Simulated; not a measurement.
What DFT gives for HfTl2PbSe4

```xyz
16
Lattice="7.9986 4.2491 0.0000 7.9986 -4.2491 0.0000 2.2912 0.0000 -6.6089" Properties=species:S:1:pos:R:3 pbc="T T T"
Pb    9.7170    1.0406   -4.9567
Pb    8.5714   -1.0406   -1.6522
Tl   13.7349   -1.0707   -5.0982
Tl    5.6991   -1.0707   -4.8152
Tl    4.5534    1.0707   -1.5107
Tl   12.5893    1.0707   -1.7937
Hf    9.7170   -3.2029   -4.9567
Hf    8.5714    3.2029   -1.6522
Se   11.8609   -3.3737   -6.5854
Se    7.5731   -3.3737   -3.3280
Se    6.4275    3.3737   -0.0235
Se   10.7153    3.3737   -3.2809
Se   10.9594   -1.3402   -3.5232
Se    8.4746   -1.3402   -6.3901
Se    7.3290    1.3402   -3.0857
Se    9.8138    1.3402   -0.2188
```

Level: LDA, no spin polarisation; 420 eV; 4×4×4 Γ-centred mesh; fermi-dirac occupations (width 0.0483 eV); the program, fixed geometry.

- Formation energy: -0.75 eV an atom against the elements' usual phases (free molecules for gases, crystals otherwise, with no correction for O₂ or N₂), so it is bound against them; other compounds may still compete. Relaxing would lower it.
- Stress: The pressure is -3.0 GPa (compression positive), so with the atoms held at these fractions the cell would first shrink.
- Electronic structure: The gap is 0.42 eV, indirect (the least direct gap found is 1.28 eV). A semilocal functional usually gives too small a gap.
- Band edges: Within 0.7 eV of the edges, the states project mainly on Se p (74 %) below the gap and on Tl p (34 %), Hf d (34 %) and Pb p (12 %) above it.
- Forces: The largest is on Se9 (and as large on other atoms): 0.15 eV/Å, components (-0.13, -0.06, 0.02). It makes 41° with the line to a nearest neighbour, Hf7 at 2.70 Å, pointing towards it.

Origin: a database entry at a rescaled volume. Caveats: no spin-orbit coupling, which can shift this gap by tenths of an eV.

Timing: the run behind this (16 atoms in its input) took 1.9 min of wall time on one thread of Intel Xeon Platinum 8488C (Sapphire Rapids), with a peak memory of 1.5 GiB. Command: `dft run input.yaml --threads 1 --pin off --max-ram 2560MiB --backend cpu --events-out ev --progress --plain --runs-dir out`. The host was shared, and the program was a development build.
